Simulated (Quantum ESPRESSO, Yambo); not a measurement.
Rb2O: DFT and GW levels

```cif
data_O2Rb4
_chemical_formula_sum 'O2 Rb4'
_space_group_name_H-M_alt 'Pnnm'
_space_group_IT_number 58
_space_group_name_Hall '-P 2 2n'
_cell_length_a 4.79639
_cell_length_b 6.75744
_cell_length_c 4.77067
_cell_angle_alpha 90.000
_cell_angle_beta 90.000
_cell_angle_gamma 90.000
loop_
_space_group_symop_operation_xyz
  'x, y, z'
  '-x, -y, -z'
  '-x, -y, z'
  'x, y, -z'
  'x+1/2, -y+1/2, -z+1/2'
  '-x+1/2, y+1/2, z+1/2'
  '-x+1/2, y+1/2, -z+1/2'
  'x+1/2, -y+1/2, z+1/2'
loop_
_atom_site_label
_atom_site_type_symbol
_atom_site_symmetry_multiplicity
_atom_site_Wyckoff_symbol
_atom_site_fract_x
_atom_site_fract_y
_atom_site_fract_z
_atom_site_occupancy
O1 O 2 a 0.00000 0.00000 0.00000 1
Rb1 Rb 4 g 0.49692 0.25051 0.00000 1
```

The geometry is that of Materials Project entry mp-1394, symmetrised and not relaxed again.

Starting point: PBEsol (Quantum ESPRESSO, PseudoDojo norm-conserving, 84 Ry, scalar-relativistic). G0W0 in Yambo: 2×2×2 Γ-centred k mesh, 220 bands and a 7 Ry block in the screening, 220 bands in G with the Bruneval-Gonze terminator, plasmon pole fitted at 27.2 eV.

- PBEsol gap along the band path: 1.38 eV
- PBEsol gap between the mesh's edge points ((-0.5, 0, -0.5) → Γ): 1.38 eV
- G0W0 gap between the same points: 2.48 eV
- PBEsol smallest direct gap on the mesh (at Γ): 1.39 eV
- G0W0 direct gap at that point: 2.49 eV

```tsv
k point	band	E PBEsol (eV)	E QP (eV)	shift (eV)	Z
Γ	VB	0.00	-0.75	-0.75	0.76
Γ	CB	1.38	1.74	0.36	0.85
(-0.5, 0, -0.5)	VB	0.00	-0.74	-0.74	0.76
(-0.5, 0, -0.5)	CB	2.66	3.12	0.47	0.86
```

Energies count from the PBEsol valence-band maximum.

Nearest settings tried, and what they do to the gap: 171 bands in W, 171 bands in G: -12 meV; 6 Ry block (261 vectors against 335): -33 meV; 2×1×2 mesh: -191 meV. So the settings aren't converged at that level. The k mesh is coarse.

The structure is a Materials Project entry; no match was found in the copy of COD used, and its stability was not checked.
